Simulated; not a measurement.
Q: InPt$_{3}$ (Cu3Au type, Pm-3m) is relaxed with the unnamed program at the PBE level (PAW). What lattice parameters of the conventional cell result?

A: a = 4.049 Å.

The workflow started from a Materials Project entry (that database holds measured and hypothetical structures alike); the Crystallography Open Database files this formula in space group No. 221, but the cells were not matched. Its standing as an ambient phase is unchecked. The cell was relaxed with PBE under the symmetry of its start; its stability against distortions is not shown here. The run is not spin-polarised. Scalar-relativistic: spin–orbit coupling is off unless named, which matters more the heavier the elements.

Potentials: the later of the program's two PAW sets.
